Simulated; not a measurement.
## A plane-wave run on KMnF3

The input, for the program (plane waves, PAW):

```yaml
crystal:
  lattice:
    - [4.108375, 0.0, 0.0]
    - [0.0, 4.108375, 0.0]
    - [0.0, 0.0, 4.108375]
  atoms:
    - { symbol: Mn, position: [0.5, 0.5, 0.5], spin: 4.21 }
    - { symbol: F, position: [0.5, 0.5, 0.0] }
    - { symbol: F, position: [0.0, 0.5, 0.5] }
    - { symbol: F, position: [0.5, 0.0, 0.5] }
    - { symbol: K, position: [0.0, 0.0, 0.0] }
kpoints:
  mp_grid: { grid: [3, 3, 3], shift: [0, 0, 0] }
magnetization:
  spin_polarized: true
scf:
  occupations: { method: fermi_dirac }
hamiltonian:
  pseudopotentials: { kind: paw }
  xc: hse06
basis:
  ecutwfc: 420
  fft_grid_basis: typed
output:
  forces: true
  stress: true
  eigenvalues: true
  bader: true
  populations: true
  elf: true
  write_potential: true
  volumetric_format: npy
  dos:
    e_range: [-12, 8]
    de: 0.05
    projected: { site_lists: { F: [F], K: [K], Mn: [Mn] } }
```

Run as

```sh
dft run input.yaml --threads 2 --pin off --max-ram 5120MiB --backend cpu --events-out ev --progress --plain --runs-dir out
```

Magnetic state (reached from a saved solution, and it need not be the lowest): Mn1 up.

Parts of the output:

```
SCF iter   1: F=—  Δρ=4.58e-1  dr2=2.69e2  dr2_m=1.58e1  M=1.232 μB ∫|m|=1.250 μB
SCF iter   2: F=—  Δρ=1.03e-1  dr2=9.07e0  dr2_m=1.03e0  M=4.374 μB ∫|m|=4.374 μB
SCF iter   3: F=—  Δρ=6.17e-2  dr2=2.27e0  dr2_m=6.18e-1  M=4.995 μB ∫|m|=4.995 μB
SCF iter   4: F=—  Δρ=1.20e-2  dr2=5.80e-2  dr2_m=5.05e-2  M=4.997 μB ∫|m|=5.000 μB  defer=2
SCF iter   5: F=—  Δρ=4.39e-3  dr2=2.33e-2  dr2_m=1.65e-3  M=4.999 μB ∫|m|=5.003 μB  defer=4
SCF iter   6: F=—  Δρ=3.39e-3  dr2=1.11e-2  dr2_m=1.98e-3  M=4.999 μB ∫|m|=5.004 μB  defer=4
SCF iter   7: F=—  Δρ=1.22e-3  dr2=1.26e-3  dr2_m=7.89e-5  M=5.000 μB ∫|m|=5.006 μB  defer=4
SCF iter   8: F=—  Δρ=8.93e-4  dr2=3.14e-4  dr2_m=1.66e-4  M=5.000 μB ∫|m|=5.006 μB  defer=3
SCF iter   9: F=-7865.9860 eV  Δρ=1.78e-4  dr2=2.78e-5  dr2_m=2.68e-6  M=5.000 μB ∫|m|=5.005 μB  defer=3
SCF iter   1: F=—  Δρ=7.30e-3  dr2=7.12e-2  dr2_m=1.72e-2  M=5.000 μB ∫|m|=5.017 μB
…
hybrid outer 1: dexx = +2.694e-2 eV, tail = 1.07e-4 eV
SCF iter   1: F=—  Δρ=7.67e-5  dr2=2.53e-6  dr2_m=5.23e-7  M=5.000 μB ∫|m|=5.015 μB
SCF iter   2: F=—  Δρ=6.24e-5  dr2=1.43e-6  dr2_m=3.74e-7  M=5.000 μB ∫|m|=5.015 μB  defer=3
SCF iter   3: F=—  Δρ=1.05e-5  dr2=8.13e-8  dr2_m=1.03e-8  M=5.000 μB ∫|m|=5.015 μB  defer=4
SCF iter   4: F=—  Δρ=4.05e-6  dr2=8.90e-9  dr2_m=2.20e-9  M=5.000 μB ∫|m|=5.015 μB  defer=3
SCF iter   5: F=-7867.0418 eV  Δρ=1.29e-6  dr2=8.40e-10  dr2_m=3.08e-10  M=5.000 μB ∫|m|=5.015 μB  defer=4
hybrid outer 2: dexx = +3.084e-6 eV, tail = 1.43e-7 eV, Δε = 5.43e-3 eV (about 2.17e-4 eV left of the loop's levels)
SCF iter   1: F=—  Δρ=3.04e-6  dr2=3.05e-9  dr2_m=9.77e-10  M=5.000 μB ∫|m|=5.015 μB
SCF iter   2: F=-7867.0418 eV  Δρ=2.55e-6  dr2=2.02e-9  dr2_m=8.73e-10  M=5.000 μB ∫|m|=5.015 μB  defer=3
hybrid outer 3: dexx = +5.252e-9 eV, tail = 7.70e-9 eV, Δε = 3.17e-4 eV (about 9.39e-5 eV left of the loop's levels), ΔF = 1.24e-28 eV/Å (tail inf)
Magnetization: 5.0000 μB (25.0000 up, 20.0000 down)
Absolute magnetization: 5.0149 μB (∫|ρ↑−ρ↓|, with the PAW one-centre terms)
Spin contamination: 0.0027 ħ² per cell (⟨S²⟩ above its minimum at these occupations)
Per-site moments (μB) at R_I (Å): [(4.2090, 0.8474), (0.0698, 0.8474), (0.0698, 0.8474), (0.0698, 0.8474), (-0.0005, 1.1983)]
Free energy (F): -7867.0418 eV
Frozen-core exchange: fock
Harris-Foulkes:  -7867.0418 eV  (|F-HF|=5.38e-10)
Internal energy: -7867.0418 eV  (E = F + TS)
E sigma→0 (E₀):  -7867.0418 eV
Fermi energy:    8.2874 eV
--- Stress (GPa, compression-positive) ---
        6.1599       0.0000       0.0000
        0.0000       6.1599       0.0000
        0.0000       0.0000       6.1599
  P = ⅓ Tr σ = 6.1599 GPa (61.599 kbar)
```

Origin: a known structure type with other elements, at an estimated volume, so it need not be a known compound. Caveats: the exchange threshold is loose for a stress; the SCF threshold is loose for a stress; hybrid functional on a coarse k mesh.

It took 66 s on 2 threads of Intel(R) Xeon(R) Platinum 8259CL CPU @ 2.50GHz (Skylake/Cascade Lake), with other jobs on the host, peak memory 0.69 GiB, starting from the program's own first density.
